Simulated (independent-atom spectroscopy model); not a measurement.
# Ge₂Os: electron backscattering and penetration

Material: Ge₂Os, density 11.8 g/cm³ (from a DFT-relaxed cell). Simulated by single-scattering Monte Carlo in a thick homogeneous target (6000 tracks per energy, so values carry statistical noise): Dirac partial-wave elastic cross sections of free atoms and continuous slowing down by the Joy-Luo formula, without straggling or secondary electrons. Tracks are followed down to 3 % of the beam energy or 100 eV, whichever is larger.

Beam tilt 45° from the normal.

| beam (keV) | backscatter coefficient | mean exit energy / beam energy | depth holding 99 % of tracks (nm) | median deposition depth (nm) | radius holding 90 % of exits (nm) |
| --- | --- | --- | --- | --- | --- |
| 3 | 0.47 | 0.73 | 45 | 11 | 24 |
| 20 | 0.51 | 0.78 | 780 | 210 | 450 |
| 30 | 0.51 | 0.79 | 1500 | 420 | 810 |

Run: 1.5 s of CPU time on 1 thread of Intel(R) Xeon(R) Processor @ 2.60GHz (shared host), peak memory 0.87 GiB.
